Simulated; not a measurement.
# Li3B2H9: balancing the decomposition

All numbers below come from an electronic-structure code, DFT PBE, scalar-relativistic, plane waves, PAW. Settings: cutoff 420 eV, Γ-centred meshes spaced at most about 0.3 Å⁻¹, and about 0.25 Å⁻¹ or finer for metals (2π included), Gaussian smearing. No spin polarisation.

The zero of energy is the elements' standard structures at the same level (H₂ as a molecule); no fitted shifts are applied.

Temperature and zero-point effects are left out. With hydrogen, zero-point motion can shift formation energies by some tens of meV/atom.

A trial structure of Li3B2H9 (reached from: perovskite family, AX3 layers stacked ABC; relaxed: space group P-3m1 (No. 164), a = 4.301 Å, c = 5.292 Å) has a formation energy of 0.039 eV/atom. At its composition the lowest mixture among the elements and 6 reference phases computed alike (known compounds that weren't computed, and may change it: B3H4, B3H5, LiB5H5, LiB6H6) consists of these:

```
       phase             source  ΔE_f (eV/atom)
 LiH (Fm-3m)      textbook type          -0.417
LiBH4 (Pnma)  Materials Project          -0.338
```

Task: Write the balanced decomposition and find its energy per atom, per formula unit and per mole of formula units.

Result: Balancing Li, B and H gives Li3B2H9 → LiH + 2 LiBH4. The left side holds 14 atoms, and the products take 2/14 (LiH) and 12/14 (LiBH4) of them. The mixture therefore lies at 2/14 × (-0.417) + 12/14 × (-0.338) = -0.349 eV/atom. The reaction energy is -0.349 − (0.039) = -0.388 eV/atom. Times 14 atoms that is -5.432 eV per Li3B2H9, and times 96.485 it is -524 kJ per mole of Li3B2H9. Decomposition is downhill, so the trial structure is unstable against this mixture.
